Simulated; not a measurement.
The relaxed structure here is a generated cell of ZnSnN2: the first start was made by a random draw of sites in a space group, and the end was not matched to a known phase here, so it may be hypothetical.

One stationary structure of ZnSnN$_{2}$. Space group P4/mmm (No. 123). The numbers are results of r2SCAN (plane waves to 500 eV, PAW, scalar-relativistic), not measurements.

Space group P4/mmm (No. 123); a = 3.971 Å, b = 3.971 Å, c = 7.566 Å, α = 90.00°, β = 90.00°, γ = 90.00°

| atom | site | symmetry | x | y | z |
|---|---|---|---|---|---|
| N | 2e | mmm. | 0.0000 | 0.5000 | 0.5000 |
| N | 1b | 4/mmm | 0.0000 | 0.0000 | 0.5000 |
| N | 1d | 4/mmm | 0.5000 | 0.5000 | 0.5000 |
| Sn | 2h | 4mm | 0.5000 | 0.5000 | 0.2169 |
| Zn | 2g | 4mm | 0.0000 | 0.0000 | 0.2352 |

* **Volume per atom**: 14.91 Å³
* **Density**: 5.91 g/cm³
* **Band gap**: zero (metallic)
* **Density of states at the Fermi level**: about 0.31 states/eV/atom (0.05 eV Fermi–Dirac broadening, 12×12×6 k-mesh)
* **Magnetic moment**: net 0.05 μB/atom, ferrimagnetic
* **Shortest distances**: N–N 1.99 Å; N–Zn 2.00 Å; N–Sn 2.14 Å; Sn–Zn 2.81 Å
* **k-mesh**: 12×12×6

Spin state reached: ferrimagnetic (net 0.05 μB/atom); other spin orders were not run from this start.

The run could not lose the symmetry of its start: the end is stationary, and may be a saddle point rather than a minimum.
